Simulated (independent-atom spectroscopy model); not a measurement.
## Photoelectron survey of BiPbClO₂

Material: BiPbClO₂, density 8.242 g/cm³ (from a cell in the Crystallography Open Database). Simulated survey. Each area is atoms × Dirac-Hartree-Slater cross section × dipole angular factor (unpolarised light) × TPP-2M mean free path, with flat transmission and tabulated elemental binding energies, so there are no chemical shifts. The TPP-2M gap parameter is set to 0, which shortens the paths if the solid is an insulator. Listed are full shells bound by more than 14 eV, with kinetic energy above 150 eV and area above 1 % of the strongest (a doublet is listed only if both partners pass the cuts on binding and kinetic energy, and then whole if its stronger partner passes 1 %); Auger lines and the 2s levels of N, O and F are left out, and shallow levels are bands in real solids.

Conditions: photon energy 1253.6 eV, 60° between source and analyser.

```csv
binding energy (eV),assignment,relative intensity
18.0,Cl 3s,1.4
18.1,Pb 5d5/2,10.4
20.7,Pb 5d3/2,7.2
23.8,Bi 5d5/2,11.6
26.9,Bi 5d3/2,8.0
83.3,Pb 5p3/2,8.3
92.6,Bi 5p3/2,8.8
106.4,Pb 5p1/2,3.1
119.0,Bi 5p1/2,3.2
136.9,Pb 4f7/2,93.6
141.7,Pb 4f5/2,72.9
147.0,Pb 5s,3.3
157.0,Bi 4f7/2,100.0
159.3,Bi 5s,3.4
162.3,Bi 4f5/2,77.9
200.0,Cl 2p3/2,11.1
202.0,Cl 2p1/2,5.7
270.0,Cl 2s,10.6
412.2,Pb 4d5/2,62.6
434.3,Pb 4d3/2,40.6
440.1,Bi 4d5/2,62.6
464.0,Bi 4d3/2,40.3
532.0,O 1s,32.1
643.5,Pb 4p3/2,23.7
678.8,Bi 4p3/2,23.2
761.9,Pb 4p1/2,6.1
805.2,Bi 4p1/2,5.6
891.8,Pb 4s,5.3
939.0,Bi 4s,4.8
```

Question: How do the shares of the listed intensity compare with the atomic fractions?

Answer: Bi: 46.7 % of the intensity, 20.0 % of the atoms; Pb: 45.1 % of the intensity, 20.0 % of the atoms; O: 4.3 % of the intensity, 40.0 % of the atoms; Cl: 3.8 % of the intensity, 20.0 % of the atoms. Subshell cross sections and mean free paths differ from peak to peak.
